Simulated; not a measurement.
Input:

Input:
```yaml
crystal:
  lattice:
    - [3.061973093, 0.0, 0.0]
    - [-1.5309865465, 2.6254915686, 0.0]
    - [0.0, 0.0, 38.0]
  periodic: [true, true, false]
  atoms:
    - { symbol: S, position: [0.3333333333, 0.6666666667, 0.419824347] }
    - { symbol: W, position: [0.6666666667, 0.3333333333, 0.4630904778] }
    - { symbol: N, position: [0.0, 0.0, 0.5] }
    - { symbol: W, position: [0.3333333333, 0.6666666667, 0.5369095222] }
    - { symbol: S, position: [0.6666666667, 0.3333333333, 0.580175653] }
kpoints:
  mp_grid: { grid: [24, 24, 1] }
basis: { xc_grid: 2 }
hamiltonian:
  xc: pbe
  pseudopotentials: { kind: paw }
scf:
  occupations: { method: gaussian, width: 0.05 }
relax:
  f_tol: 0.005
  max_steps: 150
output:
  eigenvalues: true
  stress: true
  write_potential: true
  volumetric_format: []
```

Output (shortened):

```
WARN output.stress: scf.convergence.dr2_threshold = 2.5e-8 eV (the default of a walk held to its f_tol) is looser than the 5e-10 eV advised for a printed …
Pseudopotential: S, paw, valence charge 6
Pseudopotential: W, paw, valence charge 14
Pseudopotential: N, paw, valence charge 5
Functional definition: PBE
Crystal: 5 atoms, lattice volume = 305.489 Å³
Basis set: ecut = 420 eV, 5919 PW (Γ), exchange–correlation on 48×48×512 points (8 copies of the dense FFT grid, shifted against one another)
Bands: 28, of which v1, the nominal top of the filled ones, is band 23 counted from 1 (22 counted from 0)
Symmetry: 4 space group operations
Space group: C2/m (ITA 12), of the structure as read, at distance tolerance 6.7e-5 Å
k-points: 157 of 576
SCF iter   1: F=—  HF=-22958.816266 eV  |F-HF|=—  |Δ(HF+E_count)|=         —  Δρ=3.20e-3  dr2=7.59e-2  ethr=1.77e-3  ⟨swp⟩=14.2  Hψ=34529  notcnv=0
preconditioner: auto → LDOS
SCF iter   2: F=—  HF=-22958.813752 eV  |F-HF|=—  |Δ(HF+E_count)|=   2.51e-3  Δρ=1.73e-3  dr2=2.54e-2  ethr=1.69e-4  ⟨swp⟩=3.8  Hψ=13128  notcnv=0  defer=154
SCF iter   3: F=—  HF=-22958.809853 eV  |F-HF|=—  |Δ(HF+E_count)|=   3.90e-3  Δρ=3.00e-4  dr2=7.38e-4  ethr=5.65e-5  ⟨swp⟩=3.8  Hψ=10717  notcnv=0  defer=154
SCF iter   4: F=—  HF=-22958.809849 eV  |F-HF|=—  |Δ(HF+E_count)|=   4.51e-6  Δρ=7.72e-5  dr2=1.41e-5  ethr=1.64e-6  ⟨swp⟩=3.7  Hψ=10375  notcnv=0  defer=154
SCF iter   5: F=—  HF=-22958.809928 eV  |F-HF|=—  |Δ(HF+E_count)|=   7.96e-5  Δρ=1.71e-5  dr2=5.79e-7  ethr=3.14e-8  ⟨swp⟩=3.8  Hψ=10811  notcnv=0  defer=154
iter 6 did not close the SCF: its close was put off until two iterations running show no level that it waits for move by more than its bar …
SCF iter   6: F=-22958.809930 eV  HF=-22958.809930 eV  |F-HF|=9.56e-8  |Δ(HF+E_count)|=   1.95e-6  Δρ=5.35e-6  dr2=1.48e-7  ethr=1.29e-9  ⟨swp⟩=25.2  Hψ=64568  notcnv=0
iter 7 did not close the SCF: its close was put off until two iterations running show no level that it waits for move by more than its bar …
SCF iter   7: F=-22958.809931 eV  HF=-22958.809931 eV  |F-HF|=5.64e-8  |Δ(HF+E_count)|=   1.26e-7  Δρ=1.77e-6  dr2=7.65e-9  ethr=3.28e-10  ⟨swp⟩=14.4  Hψ=49060  notcnv=0
SCF iter   8: F=-22958.809931 eV  HF=-22958.809931 eV  |F-HF|=1.37e-8  |Δ(HF+E_count)|=   4.53e-8  Δρ=4.03e-7  dr2=6.18e-10  ethr=1.70e-11  ⟨swp⟩=13.0  Hψ=44875  notcnv=0
SCF 1 converged in 8 iterations: F = -22958.809931 eV  dr2 = 6.18e-10
relax step   1: F+E_penalty+E_count = -22958.80993056 eV  Δ(F+E_penalty+E_count) = +0.000e0 eV  max|allowed force component| = 1.393e-1 eV/Å  Δτ_max = 0.0000 Å  (8 SCF iters, dr2 threshold 6.25e-7 eV, accepted)
Crystal: 5 atoms, lattice volume = 305.489 Å³
iter 1 solved again at ethr=1.20e-5 eV; its pass at ethr=3.10e-3 eV (dr2=5.42e-3 eV) is discarded
SCF iter   1: F=—  HF=-22958.813910 eV  |F-HF|=—  |Δ(HF+E_count)|=         —  Δρ=1.19e-3  dr2=5.35e-3  ethr=1.20e-5  ⟨swp⟩=3.8  Hψ=19251  notcnv=0  defer=153
preconditioner: auto → LDOS
SCF iter   2: F=—  HF=-22958.813229 eV  |F-HF|=—  |Δ(HF+E_count)|=   6.81e-4  Δρ=3.61e-4  dr2=4.66e-4  ethr=1.19e-5  ⟨swp⟩=3.3  Hψ=7829  notcnv=0  defer=153
SCF iter   3: F=—  HF=-22958.813265 eV  |F-HF|=—  |Δ(HF+E_count)|=   3.53e-5  Δρ=9.14e-5  dr2=6.66e-5  ethr=1.04e-6  ⟨swp⟩=3.5  Hψ=9104  notcnv=0  defer=153
SCF iter   4: F=—  HF=-22958.813262 eV  |F-HF|=—  |Δ(HF+E_count)|=   2.43e-6  Δρ=2.47e-5  dr2=2.41e-6  ethr=1.48e-7  ⟨swp⟩=3.4  Hψ=9491  notcnv=0  defer=153
SCF iter   5: F=-22958.813264 eV  HF=-22958.813263 eV  |F-HF|=3.09e-7  |Δ(HF+E_count)|=   1.10e-6  Δρ=6.23e-6  dr2=1.52e-7  ethr=2.69e-9  ⟨swp⟩=29.4  Hψ=64382  notcnv=0
SCF 2 converged in 5 iterations: F = -22958.813264 eV  dr2 = 1.52e-7
relax step   2: F+E_penalty+E_count = -22958.81326361 eV  Δ(F+E_penalty+E_count) = -3.333e-3 eV  max|allowed force component| = 2.983e-2 eV/Å  Δτ_max = 0.0262 Å  (5 SCF iters, dr2 threshold 1.21e-6 eV, accepted)
Crystal: 5 atoms, lattice volume = 305.489 Å³
SCF iter   1: F=—  HF=-22958.813411 eV  |F-HF|=—  |Δ(HF+E_count)|=         —  Δρ=2.02e-4  dr2=1.25e-4  ethr=3.78e-6  ⟨swp⟩=3.1  Hψ=10505  notcnv=0  defer=144
preconditioner: auto → LDOS
SCF iter   2: F=—  HF=-22958.813383 eV  |F-HF|=—  |Δ(HF+E_count)|=   2.77e-5  Δρ=5.73e-5  dr2=1.20e-5  ethr=2.77e-7  ⟨swp⟩=4.2  Hψ=11652  notcnv=0  defer=145
SCF iter   3: F=—  HF=-22958.813460 eV  |F-HF|=—  |Δ(HF+E_count)|=   7.71e-5  Δρ=1.39e-5  dr2=1.36e-6  ethr=2.67e-8  ⟨swp⟩=3.5  Hψ=9663  notcnv=0  defer=145
SCF iter   4: F=-22958.813460 eV  HF=-22958.813460 eV  |F-HF|=4.64e-8  |Δ(HF+E_count)|=   1.41e-7  Δρ=3.58e-6  dr2=5.25e-8  ethr=1.24e-10  ⟨swp⟩=23.5  Hψ=62995  notcnv=0
SCF 3 converged in 4 iterations: F = -22958.813460 eV  dr2 = 5.25e-8
relax step   3: F+E_penalty+E_count = -22958.81346025 eV  Δ(F+E_penalty+E_count) = -1.966e-4 eV  max|allowed force component| = 1.895e-2 eV/Å  Δτ_max = 0.0045 Å  (4 SCF iters, dr2 threshold 5.56e-8 eV, accepted)
Crystal: 5 atoms, lattice volume = 305.489 Å³
SCF iter   1: F=—  HF=-22958.813901 eV  |F-HF|=—  |Δ(HF+E_count)|=         —  Δρ=8.06e-4  dr2=6.30e-4  ethr=4.79e-5  ⟨swp⟩=3.2  Hψ=11680  notcnv=0  defer=152
preconditioner: auto → LDOS
SCF iter   2: F=—  HF=-22958.813891 eV  |F-HF|=—  |Δ(HF+E_count)|=   9.57e-6  Δρ=1.20e-4  dr2=2.83e-5  ethr=1.40e-6  ⟨swp⟩=3.8  Hψ=12065  notcnv=0  defer=151
SCF iter   3: F=—  HF=-22958.813859 eV  |F-HF|=—  |Δ(HF+E_count)|=   3.22e-5  Δρ=3.15e-5  dr2=2.96e-6  ethr=6.30e-8  ⟨swp⟩=4.0  Hψ=11405  notcnv=0  defer=151
SCF iter   4: F=—  HF=-22958.813964 eV  |F-HF|=—  |Δ(HF+E_count)|=   1.05e-4  Δρ=5.21e-6  dr2=5.58e-8  ethr=6.57e-9  ⟨swp⟩=3.5  Hψ=9289  notcnv=0  defer=151
SCF iter   5: F=-22958.813964 eV  HF=-22958.813964 eV  |F-HF|=4.87e-8  |Δ(HF+E_count)|=   1.57e-7  Δρ=1.32e-6  dr2=2.55e-9  ethr=5.56e-11  ⟨swp⟩=26.9  Hψ=59087  notcnv=0
SCF 4 converged in 5 iterations: F = -22958.813964 eV  dr2 = 2.55e-9
relax step   4: F+E_penalty+E_count = -22958.81396430 eV  Δ(F+E_penalty+E_count) = -5.041e-4 eV  max|allowed force component| = 6.069e-3 eV/Å  Δτ_max = 0.0171 Å  (5 SCF iters, accepted)
Crystal: 5 atoms, lattice volume = 305.489 Å³
SCF iter   1: F=—  HF=-22958.813893 eV  |F-HF|=—  |Δ(HF+E_count)|=         —  Δρ=5.44e-4  dr2=3.67e-4  ethr=6.73e-6  ⟨swp⟩=5.0  Hψ=15413  notcnv=0  defer=153
preconditioner: auto → LDOS
SCF iter   2: F=—  HF=-22958.813879 eV  |F-HF|=—  |Δ(HF+E_count)|=   1.37e-5  Δρ=9.07e-5  dr2=2.75e-5  ethr=8.16e-7  ⟨swp⟩=3.2  Hψ=10017  notcnv=0  defer=152
SCF iter   3: F=—  HF=-22958.813840 eV  |F-HF|=—  |Δ(HF+E_count)|=   3.93e-5  Δρ=3.13e-5  dr2=6.23e-6  ethr=6.11e-8  ⟨swp⟩=3.9  Hψ=11453  notcnv=0  defer=152
SCF iter   4: F=—  HF=-22958.813948 eV  |F-HF|=—  |Δ(HF+E_count)|=   1.08e-4  Δρ=8.40e-6  dr2=2.09e-7  ethr=1.38e-8  ⟨swp⟩=2.9  Hψ=6884  notcnv=0  defer=152
SCF iter   5: F=-22958.813948 eV  HF=-22958.813948 eV  |F-HF|=1.88e-8  |Δ(HF+E_count)|=   3.37e-8  Δρ=1.77e-6  dr2=1.83e-8  ethr=5.56e-11  ⟨swp⟩=27.3  Hψ=60901  notcnv=0
SCF 5 converged in 5 iterations: F = -22958.813948 eV  dr2 = 1.83e-8
relax step   5: F+E_penalty+E_count = -22958.81394764 eV  Δ(F+E_penalty+E_count) = +1.666e-5 eV  max|allowed force component| = 3.547e-2 eV/Å  Δτ_max = 0.0116 Å  (5 SCF iters, rejected (line search))
Crystal: 5 atoms, lattice volume = 305.489 Å³
SCF iter   1: F=—  HF=-22958.813959 eV  |F-HF|=—  |Δ(HF+E_count)|=         —  Δρ=2.67e-4  dr2=9.00e-5  ethr=1.95e-6  ⟨swp⟩=4.8  Hψ=14822  notcnv=0  defer=148
preconditioner: auto → LDOS
SCF iter   2: F=—  HF=-22958.813919 eV  |F-HF|=—  |Δ(HF+E_count)|=   4.04e-5  Δρ=4.33e-5  dr2=4.89e-6  ethr=2.00e-7  ⟨swp⟩=3.1  Hψ=10328  notcnv=0  defer=148
SCF iter   3: F=—  HF=-22958.814030 eV  |F-HF|=—  |Δ(HF+E_count)|=   1.11e-4  Δρ=1.43e-5  dr2=9.31e-7  ethr=1.09e-8  ⟨swp⟩=3.8  Hψ=11353  notcnv=0  defer=148
SCF iter   4: F=—  HF=-22958.814030 eV  |F-HF|=—  |Δ(HF+E_count)|=   8.32e-8  Δρ=3.25e-6  dr2=2.70e-8  ethr=5.56e-11  ⟨swp⟩=24.1  Hψ=61777  notcnv=0
SCF iter   5: F=-22958.814030 eV  HF=-22958.814030 eV  |F-HF|=1.23e-8  |Δ(HF+E_count)|=   1.53e-8  Δρ=6.95e-7  dr2=2.63e-9  ethr=5.56e-11  ⟨swp⟩=14.9  Hψ=43113  notcnv=0
SCF 6 converged in 5 iterations: F = -22958.814030 eV  dr2 = 2.63e-9
relax step   6: F+E_penalty+E_count = -22958.81402966 eV  Δ(F+E_penalty+E_count) = -6.537e-5 eV  max|allowed force component| = 8.776e-4 eV/Å  Δτ_max = 0.0058 Å  (5 SCF iters, accepted)
the relaxation is at rest under the 4 symmetry operations that the run kept from its start: a minimum is not shown …
SCF converged after 5 iterations
Stability not checked: this state was not tested for a lower state beside it, because too few of the mixer's solves of this state at the end of the SCF gave a …
Free energy (F): -22958.814030 eV
Harris-Foulkes:  -22958.814030 eV  (|F-HF|=1.23e-8)
Internal energy: -22958.810463 eV  (E = F + TS)
E sigma→0 (E₀):  -22958.812246 eV
Entropy (-TS):   -0.003567 eV (-0.713 meV/atom)
Fermi energy:    -5.040902 eV
--- Per-component energies (eV) ---
  E_band       = -1180.755185
  E_kinetic    = 1248.339672
  E_local      = -166622.734348  (includes V_loc(G=0)·N_el)
  E_nonlocal   = 104.035947
  E_hartree    = 82549.316370
  E_xc         = -788.782189
  E_vxc        = -729.809524  (∫ρ·V_xc dr)
  E_paw        = -18452.833862  (= ΣΔE_a)
  E_vpaw       = -279.230691  (= ΣTr[D̂ρ^β])
  E_aug_tail   = -0.000053  (compensation charges beyond the density's cutoff)
  E_ewald      = 79003.848000
  E_smearing   = -0.003567  (= −TS)
  E_closure    = 0.000000  (closes the sum)
  Σ components = -22958.814030   (vs F -22958.814030, Δ=0.00e0)
  [band-id]    e_kinetic+e_local+e_nonlocal+2·e_hartree+e_vxc+e_vpaw+e_augmentation_tail = -1180.766255   (vs E_band -1180.755185, Δ=-1.11e-2)
--- Forces (eV/Å), atoms counted from 1 ---
  atom   1  S      0.00000000    -0.00025181    -0.00025790
  atom   2  W      0.00000000    -0.00087757     0.00030502
  atom   3  N      0.00000000     0.00000000     0.00000000
  atom   4  W      0.00000000     0.00087757    -0.00030502
  atom   5  S      0.00000000     0.00025181     0.00025790
  max |Σ_I F_I| component: 0.0 eV/Å
--- 2D stress c σ (N/m, compression-positive) ---
       -1.181548       0.000000       0.000000
        0.000000      -0.175323       0.000000
        0.000000       0.000000       0.000000
  P = ½ c Tr σ = -0.6784 N/m
--- Band table (eV; the first three rows and the last of 157) ---
  k-point 0: bands = ["-79.9095", "-79.9014", "-44.3004", "-44.1155", "-43.9760", "-43.9661", "-43.9458", "-43.9311", "-22.2338", "-20.1491", "-19.6290", "-13.6649", "-11.1494", "-10.4834", "-10.3139", "-8.6151", "-7.9539", "-7.8180", "-6.9825", "-5.9222", …
  k-point 1: bands = ["-79.9089", "-79.9009", "-44.2982", "-44.1149", "-43.9786", "-43.9678", "-43.9545", "-43.9401", "-22.2072", "-20.1222", "-19.6195", "-13.6226", "-11.1756", "-10.4738", "-10.2969", "-8.7951", "-7.9311", "-7.7463", "-6.9631", "-6.3234", …
  k-point 2: bands = ["-79.9072", "-79.8994", "-44.2915", "-44.1136", "-43.9859", "-43.9798", "-43.9730", "-43.9665", "-22.1298", "-20.0425", "-19.5901", "-13.4988", "-11.2511", "-10.4491", "-10.2507", "-9.1677", "-7.8712", "-7.6863", "-7.0021", "-6.7346", …
  k-point 156: bands = ["-79.8767", "-79.8735", "-44.3859", "-44.3666", "-44.1909", "-44.1537", "-44.1244", "-44.0730", "-20.9703", "-18.2809", "-18.2571", "-12.7249", "-11.8372", "-11.3346", "-11.0813", "-10.8899", "-9.6423", "-9.6193", "-9.2080", "-8.8579", …
--- Relaxed structure (6 steps of the walk, 5 accepted, 0 SCFs on fresh bases) ---
  F+E_penalty+E_count = -22958.81402966 eV   max|allowed force component| = 8.776e-4 eV/Å
  cell:  # Å, volume = 305.4890 Å³
    - [3.061973093, 0.0, 0.0]
    - [-1.5309865465, 2.6254915686, 0.0]
    - [0.0, 0.0, 38.0]
  atoms:
    - { symbol: S, position: [0.3267789150518753, 0.6535578301037507, 0.4203681810401413] }
    - { symbol: W, position: [0.6611279968926433, 0.32225599378528635, 0.46340749482285776] }
    - { symbol: N, position: [0.0, -1.6518082715666651e-19, 0.5] }
    - { symbol: W, position: [0.3388720031073569, 0.6777440062147139, 0.5365925051771423] }
    - { symbol: S, position: [0.6732210849481248, 0.3464421698962495, 0.5796318189598587] }
```

Cost: about 17 core-minutes (a rough figure) on shared cores.

This run is a variant of the relaxed cell: strain +1 % along x, +0 % along y, atoms relaxed.

The layer was typed in or built on a layer type; whether it exists free-standing was not checked. The strained cell keeps its size and symmetry.

Potentials: the later of the program's two PAW sets.

The program is a plane-wave DFT code.
